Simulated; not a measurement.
**Stress against strain in CuPd**

```
CELL_PARAMETERS angstrom
2.98800 0.00000 0.00000
0.00000 2.98800 0.00000
0.00000 0.00000 2.98800
ATOMIC_POSITIONS crystal
Cu 0.00000 0.00000 0.00000
Pd 0.50000 0.50000 0.50000
```

Atom numbers follow the list: Cu1, Pd2.

The geometry is COD entry 9008813, unchecked; take it as a test cell.

Spin polarisation is left out, and whether a magnetic state lies lower isn't shown here.

Computed with DFT, PBEsol, all-electron LAPW, scalar-relativistic.

The runs use a Γ-centred 14×14×14 k mesh, Fermi–Dirac smearing of 0.05 eV, basis error target 0.25 meV/atom, no spin polarisation.

The strain is applied along the Cartesian axes of the cell as listed (the other components stay zero). Fractional coordinates are held (clamped ions).

σ is the change of stress from the unstrained cell, whose pressure is -4.60 GPa (positive in compression); in σ tension is positive, so slopes are stress–strain coefficients at that pressure. In a metal the k mesh adds noise.

Only quantities that a quadratic follows smoothly over the whole series are listed; rougher ones are left out.

```tsv
εzz	σzz (GPa)	σxx (GPa)
-0.0200	-3.95	-3.19
0.0000	0.00	0.00
0.0100	1.74	1.45
0.0200	3.34	2.82
```

(1) Fit the series and read off the stiffness at zero strain.

(2) One run, at εzz = -0.0100, is withheld. Predict its row.

## Answers

(1) Least-squares fits y = p0 + p1 x + p2 x² to the rows give σzz (GPa): p1 = 182, p2 = -760; σxx (GPa): p1 = 150, p2 = -460. So C11 = 182 GPa and C12 = 150 GPa, which gives B = (C11 + 2 C12)/3 = 161 GPa.

(2) The fits give -1.90, -1.55; the run gave -1.89, -1.54.

Run times: 5 timed runs behind this (inputs of 2 atoms) needed 26 to 80 s of wall time each (median 72 s), on one thread of AMD EPYC 9R45 (Zen 5) or Intel Xeon 6975P-C (Granite Rapids). Launch command: `dft run input.yaml --threads 1 --pin off --max-ram 3072MiB --backend cpu --events-out ev --progress --plain --runs-dir out`. The hosts were shared, and the program was a development build.
